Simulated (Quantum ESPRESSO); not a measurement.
# YScO$_{3}$ (P6₃/mmc) under strain

```xyz
10
Lattice="3.5906 0.0000 0.0000 -1.7953 3.1095 0.0000 0.0000 0.0000 12.4442" Properties=species:S:1:pos:R:3 pbc="T T T"
Y      0.0000     0.0000     6.2221
Y      0.0000     0.0000     0.0000
Sc     1.7953     1.0365     9.3332
Sc     0.0000     2.0730     3.1111
O      1.7953     1.0365     7.2561
O      0.0000     2.0730     5.1881
O      0.0000     2.0730     1.0340
O      1.7953     1.0365    11.4102
O      0.0000     0.0000     9.3332
O      0.0000     0.0000     3.1111
```
The cell comes from the Materials Project (a computed structure). It is YScO3 in P6₃/mmc; whether this form has been observed was not checked. Stability against distortions was not tested. Forces on the atoms reach 0.13 eV/Å at this level. The run has no spin polarisation.

Isotropic strain: all lattice vectors are scaled together, so the volume changes by about three times as much; fractional positions kept.

Method: field gradients by a PBE PAW density (pw.x of a modified build of Quantum ESPRESSO, JTH datasets) with the all-electron reconstruction of Petrilli and co-workers, 22.5 Ha, k-mesh 7×7×2 through Γ. Values are those of the named site's first atom. Cores are frozen. Against all-electron runs on small test molecules, this scheme's |Vzz| missed by −11 % on Sc, −2 to +6 % on O. Y had no test against all-electron runs. Static lattice: thermal averaging is not included.

| lattice scale factor | Vzz Y (a.u.) | Vzz Sc (a.u.) | Vzz O1 (a.u.) | Vzz O2 (a.u.) |
|---|---|---|---|---|
| 0.98 | 1.221 | -0.623 | -0.077 | -0.223 |
| 1 | 1.119 | -0.574 | -0.060 | -0.260 |
| 1.02 | 1.030 | -0.531 | -0.043 | -0.296 |
